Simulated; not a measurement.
A run. Input:

Input:
```yaml
crystal:
  lattice:
    - [6.9997253025, 0.0, 0.0]
    - [0.0, 6.9997253025, 0.0]
    - [0.0, 0.0, 3.7202463645]
  atoms:
    - { symbol: Hf, position: [0.5, 0.5, 0.0] }
    - { symbol: Hf, position: [0.0, 0.0, 0.5] }
    - { symbol: Ni, position: [0.1562071834, 0.5902325312, 0.5] }
    - { symbol: Ni, position: [0.8437928166, 0.4097674688, 0.5] }
    - { symbol: Ni, position: [0.9097674688, 0.6562071834, 0.0] }
    - { symbol: Ni, position: [0.0902325312, 0.3437928166, 0.0] }
    - { symbol: Ni, position: [0.6562071834, 0.9097674688, 0.0] }
    - { symbol: Ni, position: [0.3437928166, 0.0902325312, 0.0] }
    - { symbol: Ni, position: [0.4097674688, 0.8437928166, 0.5] }
    - { symbol: Ni, position: [0.5902325312, 0.1562071834, 0.5] }
    - { symbol: As, position: [0.7166998585, 0.7166998585, 0.5] }
    - { symbol: As, position: [0.2833001415, 0.2833001415, 0.5] }
    - { symbol: As, position: [0.7833001415, 0.2166998585, 0.0] }
    - { symbol: As, position: [0.2166998585, 0.7833001415, 0.0] }
kpoints:
  mp_grid: { grid: [6, 6, 11] }
hamiltonian:
  xc: r2scan
  pseudopotentials: { kind: paw }
scf:
  occupations: { method: gaussian, width: 0.05 }
relax:
  f_tol: 0.01
  max_steps: 60
  cell: { stress_tol: 0.015 }
output: { eigenvalues: true }
```

Output (shortened):

```
Pseudopotential: Hf, paw, valence charge 26
Pseudopotential: Ni, paw, valence charge 18
Pseudopotential: As, paw, valence charge 15
Functional definition: r2SCAN
Crystal: 14 atoms, lattice volume = 182.278 Å³
Basis set: ecut = 500 eV, 4673 PW (Γ), exchange–correlation on 216×216×120 points (64 copies of the dense FFT grid, shifted against one another)
Bands: 154, of which v1, the nominal top of the filled ones, is band 128 counted from 1 (127 counted from 0)
Symmetry: 16 space group operations
Space group: P42/mnm (ITA 136), of the structure as read, at distance tolerance 5.7e-5 Å
k-points: 60 of 396
SCF iter   1: F=—  HF=-97693.435996 eV  |F-HF|=—  |Δ(HF+E_count)|=         —  Δρ=2.93e-2  dr2=1.41e0  dr2_τ=4.93e-1  ethr=1.77e-3  ⟨swp⟩=5.1  Hψ=28633  notcnv=0  defer=732
preconditioner: auto → Kerker (q_TF=auto, 2.887 Å⁻¹)
SCF iter   2: F=—  HF=-97693.932127 eV  |F-HF|=—  |Δ(HF+E_count)|=   4.96e-1  Δρ=1.75e-2  dr2=2.78e-1  dr2_τ=1.74e-2  ethr=5.53e-4  ⟨swp⟩=3.0  Hψ=15143  notcnv=0  defer=1161
SCF iter   3: F=—  HF=-97693.884931 eV  |F-HF|=—  |Δ(HF+E_count)|=   4.72e-2  Δρ=1.03e-2  dr2=1.98e-1  dr2_τ=8.39e-4  ethr=1.08e-4  ⟨swp⟩=3.0  Hψ=16449  notcnv=0  defer=1161
SCF iter   4: F=—  HF=-97693.867034 eV  |F-HF|=—  |Δ(HF+E_count)|=   1.79e-2  Δρ=2.36e-3  dr2=1.30e-2  dr2_τ=7.13e-4  ethr=7.74e-5  ⟨swp⟩=1.7  Hψ=10788  notcnv=0  defer=1152
SCF iter   5: F=—  HF=-97693.865673 eV  |F-HF|=—  |Δ(HF+E_count)|=   1.36e-3  Δρ=1.69e-3  dr2=2.64e-3  dr2_τ=1.05e-4  ethr=5.08e-6  ⟨swp⟩=2.0  Hψ=12156  notcnv=0  defer=1152
SCF iter   6: F=—  HF=-97693.867154 eV  |F-HF|=—  |Δ(HF+E_count)|=   1.48e-3  Δρ=7.89e-4  dr2=1.28e-3  dr2_τ=1.42e-5  ethr=1.03e-6  ⟨swp⟩=2.0  Hψ=14101  notcnv=0  defer=1152
SCF iter   7: F=—  HF=-97693.867172 eV  |F-HF|=—  |Δ(HF+E_count)|=   1.79e-5  Δρ=1.11e-3  dr2=1.87e-3  dr2_τ=7.98e-6  ethr=5.00e-7  ⟨swp⟩=2.1  Hψ=11582  notcnv=0  defer=1152
SCF iter   8: F=—  HF=-97693.867034 eV  |F-HF|=—  |Δ(HF+E_count)|=   1.38e-4  Δρ=3.67e-4  dr2=1.82e-4  dr2_τ=1.33e-6  ethr=5.00e-7  ⟨swp⟩=2.0  Hψ=10318  notcnv=0  defer=1152
SCF iter  11: F=-97693.867259 eV  HF=-97693.867259 eV  |F-HF|=8.34e-9  |Δ(HF+E_count)|=   1.23e-7  Δρ=4.55e-6  dr2=2.86e-8  dr2_τ=2.30e-10  ethr=3.91e-11  ⟨swp⟩=9.3  Hψ=43681  notcnv=0
SCF 1 converged in 11 iterations: F = -97693.867259 eV  dr2 = 2.86e-8
relax step   1: F+E_penalty+E_count = -97693.86725946 eV  Δ(F+E_penalty+E_count) = +0.000e0 eV  max|allowed force component| = 1.277e-2 eV/Å  Δτ_max = 0.0000 Å  P = -0.061 GPa  Ω = 182.278 Å³  (11 SCF iters, dr2 threshold 1.00e-7 eV, accepted)
Crystal: 14 atoms, lattice volume = 182.222 Å³
iter 1 solved again at ethr=1.67e-8 eV; its pass at ethr=3.10e-3 eV (dr2=4.27e-5 eV) is discarded
SCF iter   1: F=—  HF=-97693.867059 eV  |F-HF|=—  |Δ(HF+E_count)|=         —  Δρ=1.64e-4  dr2=4.22e-5  dr2_τ=1.02e-4  ethr=1.67e-8  ⟨swp⟩=2.0  Hψ=35100  notcnv=0
preconditioner: auto → Kerker (q_TF=auto, 2.887 Å⁻¹)
SCF iter   2: F=—  HF=-97693.867127 eV  |F-HF|=—  |Δ(HF+E_count)|=   6.78e-5  Δρ=1.36e-4  dr2=2.10e-5  dr2_τ=4.88e-7  ethr=1.65e-8  ⟨swp⟩=2.0  Hψ=16090  notcnv=0
SCF iter   3: F=—  HF=-97693.867396 eV  |F-HF|=—  |Δ(HF+E_count)|=   2.70e-4  Δρ=1.01e-4  dr2=1.48e-5  dr2_τ=1.85e-7  ethr=8.20e-9  ⟨swp⟩=2.0  Hψ=11684  notcnv=0
SCF iter   4: F=—  HF=-97693.867395 eV  |F-HF|=—  |Δ(HF+E_count)|=   1.01e-6  Δρ=2.17e-5  dr2=8.78e-7  dr2_τ=4.45e-8  ethr=5.77e-9  ⟨swp⟩=2.3  Hψ=13098  notcnv=0
SCF iter   5: F=—  HF=-97693.867395 eV  |F-HF|=—  |Δ(HF+E_count)|=   1.52e-7  Δρ=1.23e-5  dr2=2.02e-7  dr2_τ=5.44e-9  ethr=3.43e-10  ⟨swp⟩=2.0  Hψ=13188  notcnv=0
SCF iter   6: F=—  HF=-97693.867395 eV  |F-HF|=—  |Δ(HF+E_count)|=   3.02e-8  Δρ=3.06e-6  dr2=1.94e-8  dr2_τ=1.43e-9  ethr=7.89e-11  ⟨swp⟩=2.0  Hψ=13508  notcnv=0
SCF iter   7: F=-97693.867395 eV  HF=-97693.867395 eV  |F-HF|=1.16e-8  |Δ(HF+E_count)|=   1.43e-9  Δρ=2.69e-6  dr2=1.10e-8  dr2_τ=1.39e-10  ethr=4.98e-12  ⟨swp⟩=5.0  Hψ=33248  notcnv=0
SCF 2 converged in 7 iterations: F = -97693.867395 eV  dr2 = 1.10e-8
relax step   2: F+E_penalty+E_count = -97693.86739544 eV  Δ(F+E_penalty+E_count) = -1.360e-4 eV  max|allowed force component| = 4.076e-3 eV/Å  Δτ_max = 0.0019 Å  P = -0.005 GPa  Ω = 182.222 Å³  energy of the carried Pulay correction = +4.285e-5 eV  (7 SCF …
Crystal: 14 atoms, lattice volume = 182.222 Å³
iter 1 solved again at ethr=7.27e-8 eV; its pass at ethr=3.10e-3 eV (dr2=1.86e-4 eV) is discarded
SCF iter   1: F=—  HF=-97693.867081 eV  |F-HF|=—  |Δ(HF+E_count)|=         —  Δρ=2.08e-6  dr2=5.67e-9  dr2_τ=1.08e-9  ethr=7.27e-8  ⟨swp⟩=4.0  Hψ=57261  notcnv=0
preconditioner: auto → Kerker (q_TF=auto, 2.887 Å⁻¹)
SCF iter   2: F=—  HF=-97693.867341 eV  |F-HF|=—  |Δ(HF+E_count)|=   2.61e-4  Δρ=3.42e-6  dr2=1.71e-8  dr2_τ=2.14e-10  ethr=2.22e-12  ⟨swp⟩=3.5  Hψ=24911  notcnv=0
SCF iter   3: F=—  HF=-97693.867341 eV  |F-HF|=—  |Δ(HF+E_count)|=  5.82e-10  Δρ=1.40e-6  dr2=2.38e-9  dr2_τ=1.48e-10  ethr=2.22e-12  ⟨swp⟩=2.0  Hψ=13199  notcnv=0
SCF iter   4: F=—  HF=-97693.867341 eV  |F-HF|=—  |Δ(HF+E_count)|=  3.93e-10  Δρ=5.67e-7  dr2=7.08e-10  dr2_τ=1.84e-11  ethr=1.00e-12  ⟨swp⟩=2.0  Hψ=12027  notcnv=0
SCF iter   5: F=—  HF=-97693.867341 eV  |F-HF|=—  |Δ(HF+E_count)|=  1.46e-10  Δρ=5.61e-7  dr2=4.25e-10  dr2_τ=2.42e-12  ethr=1.00e-12  ⟨swp⟩=1.0  Hψ=9240  notcnv=0
SCF iter   6: F=—  HF=-97693.867341 eV  |F-HF|=—  |Δ(HF+E_count)|=  1.02e-10  Δρ=1.96e-7  dr2=9.19e-11  dr2_τ=1.55e-12  ethr=1.00e-12  ⟨swp⟩=1.0  Hψ=9240  notcnv=0
SCF iter   7: F=—  HF=-97693.867341 eV  |F-HF|=—  |Δ(HF+E_count)|=    0.00e0  Δρ=2.39e-7  dr2=9.29e-11  dr2_τ=5.40e-13  ethr=1.00e-12  ⟨swp⟩=1.0  Hψ=9240  notcnv=0
SCF iter   8: F=-97693.867341 eV  HF=-97693.867341 eV  |F-HF|=4.37e-11  |Δ(HF+E_count)|=  1.46e-11  Δρ=8.25e-8  dr2=1.09e-11  dr2_τ=7.26e-14  ethr=1.00e-12  ⟨swp⟩=4.4  Hψ=42238  notcnv=0
SCF 3 converged in 8 iterations: F = -97693.867341 eV  dr2 = 1.09e-11
relax step   3: F+E_penalty+E_count = -97693.86734145 eV  Δ(F+E_penalty+E_count) = +5.399e-5 eV  max|allowed force component| = 4.076e-3 eV/Å  Δτ_max = 0.0000 Å  P = -0.005 GPa  Ω = 182.222 Å³  stress off target by 1.41e-2 GPa  SCF on the basis re-selected at …
basis re-selected at this cell: Δ(F+E_penalty+E_count) = +5.399e-5 eV, ΔP =  0.000 GPa vs the last step
the relaxation is at rest under the 16 symmetry operations that the run kept from its start: a minimum is not shown …
SCF converged after 8 iterations
Free energy (F): -97693.867341 eV
Harris-Foulkes:  -97693.867341 eV  (|F-HF|=4.37e-11)
Internal energy: -97693.851184 eV  (E = F + TS)
E sigma→0 (E₀):  -97693.859263 eV
Entropy (-TS):   -0.016158 eV (-1.154 meV/atom)
Fermi energy:    19.340798 eV
--- Per-component energies (eV) ---
  E_band       = -2805.971509
  E_kinetic    = 3547.047448
  E_local      = -43237.270843  (includes V_loc(G=0)·N_el)
  E_nonlocal   = -13.421606
  E_hartree    = 19740.083655
  E_xc         = -1499.280730
  E_vxc        = -1869.283354  (∫ρ·V_xc dr)
  E_paw        = -34487.429856  (= ΣΔE_a)
  E_vpaw       = -829.931340  (= ΣTr[D̂ρ^β])
  E_aug_tail   = 0.001805  (compensation charges beyond the density's cutoff)
  E_vtau       = 116.718454  (kinetic-family band-sum trace: ∫τ·v_τ [+ j·A + Jᵃ·Aᵃ] dr)
  E_ewald      = -41735.993923
  E_core_change = -7.587136  (= ΣΔE_core)
  E_smearing   = -0.016158  (= −TS)
  E_closure    =  0.000000  (closes the sum)
  Σ components = -97693.867341   (vs F -97693.867341, Δ=0.00e0)
  [band-id]    e_kinetic+e_local+e_nonlocal+2·e_hartree+e_vxc+e_vpaw+e_augmentation_tail+e_vtau = -2805.972124   (vs E_band -2805.971509, Δ=-6.15e-4)
--- Forces (eV/Å), atoms counted from 1 ---
  atom   1  Hf     0.00000000     0.00000000     0.00000000
  atom   2  Hf     0.00000000     0.00000000     0.00000000
  atom   3  Ni     0.00280908    -0.00296427     0.00000000
  atom   4  Ni    -0.00280908     0.00296427     0.00000000
  atom   5  Ni     0.00296427     0.00280908     0.00000000
  atom   6  Ni    -0.00296427    -0.00280908     0.00000000
  atom   7  Ni     0.00280908     0.00296427     0.00000000
  atom   8  Ni    -0.00280908    -0.00296427     0.00000000
  atom   9  Ni     0.00296427    -0.00280908     0.00000000
  atom  10  Ni    -0.00296427     0.00280908     0.00000000
  atom  11  As    -0.00407562    -0.00407562     0.00000000
  atom  12  As     0.00407562     0.00407562     0.00000000
  atom  13  As     0.00407562    -0.00407562     0.00000000
  atom  14  As    -0.00407562     0.00407562     0.00000000
  max |Σ_I F_I| component: 1.65e-17 eV/Å
--- Stress (GPa, compression-positive) ---
       -0.000245       0.000000       0.000000
        0.000000      -0.000245       0.000000
        0.000000       0.000000      -0.014113
  P = ⅓ Tr σ = -0.0049 GPa (-0.049 kbar)
--- Band table (eV; the first three rows and the last of 60) ---
  k-point 0: bands = ["-87.5082", "-87.5028", "-87.4962", "-87.4962", "-87.4936", "-87.4908", "-87.4908", "-87.4882", "-46.5560", "-46.5456", "-46.5352", "-46.5352", "-46.5239", "-46.5090", "-46.5052", "-46.5052", "-46.5031", "-46.5031", "-46.4648", …
  k-point 1: bands = ["-87.5079", "-87.5025", "-87.4962", "-87.4962", "-87.4939", "-87.4908", "-87.4908", "-87.4885", "-46.5562", "-46.5460", "-46.5359", "-46.5359", "-46.5241", "-46.5073", "-46.5068", "-46.5068", "-46.5038", "-46.5012", "-46.4633", …
  k-point 2: bands = ["-87.5070", "-87.5016", "-87.4962", "-87.4962", "-87.4947", "-87.4908", "-87.4908", "-87.4894", "-46.5564", "-46.5470", "-46.5378", "-46.5378", "-46.5242", "-46.5107", "-46.5107", "-46.5057", "-46.5025", "-46.4959", "-46.4597", …
  k-point 59: bands = ["-87.5011", "-87.5011", "-87.4962", "-87.4962", "-87.4953", "-87.4953", "-87.4907", "-87.4907", "-46.5529", "-46.5529", "-46.5444", "-46.5444", "-46.5188", "-46.5188", "-46.5184", "-46.5184", "-46.4725", "-46.4725", "-46.4612", …
--- Relaxed structure (2 steps of the walk, 2 accepted, 1 SCFs on fresh bases) ---
  F+E_penalty+E_count = -97693.86734145 eV   max|allowed force component| = 4.076e-3 eV/Å   (the final SCF, on the basis selected at the relaxed cell)
  cell:  # Å, volume = 182.2222 Å³
    - [6.999508081746938, 0.0, 0.0]
    - [0.0, 6.999508081746938, 0.0]
    - [0.0, 0.0, 3.7193440417565946]
  atoms:
    - { symbol: Hf, position: [0.5000000000000001, 0.5000000000000001, 0.0] }
    - { symbol: Hf, position: [0.0, 0.0, 0.5] }
    - { symbol: Ni, position: [0.15620185082950702, 0.5902899357012065, 0.5] }
    - { symbol: Ni, position: [0.8437981491704932, 0.4097100642987937, 0.5] }
    - { symbol: Ni, position: [0.9097100642987938, 0.656201850829507, 0.0] }
    - { symbol: Ni, position: [0.09028993570120637, 0.3437981491704931, 0.0] }
    - { symbol: Ni, position: [0.656201850829507, 0.9097100642987938, 0.0] }
    - { symbol: Ni, position: [0.3437981491704931, 0.09028993570120637, 0.0] }
    - { symbol: Ni, position: [0.4097100642987937, 0.8437981491704932, 0.5] }
    - { symbol: Ni, position: [0.5902899357012065, 0.15620185082950702, 0.5] }
    - { symbol: As, position: [0.7165094918194935, 0.7165094918194935, 0.5] }
    - { symbol: As, position: [0.28349050818050664, 0.28349050818050664, 0.5] }
    - { symbol: As, position: [0.7834905081805068, 0.21650949181949347, 0.0] }
    - { symbol: As, position: [0.21650949181949347, 0.7834905081805068, 0.0] }
```

Cost: roughly 9 core-minutes on shared cores.

Space group P4_2/mnm. The first step of the workflow began from a Materials Project structure, measured or hypothetical; the Crystallography Open Database copy checked does not list it. Whether it is the stable phase at ambient conditions was not checked. The r²SCAN relaxation kept the symmetry of its start; whether a distortion lowers the energy is not shown. The run is not spin-polarised. Scalar-relativistic: spin–orbit coupling is off unless named, which matters more the heavier the elements.

Potentials: the later of the program's two PAW sets.

The program is a plane-wave DFT code.
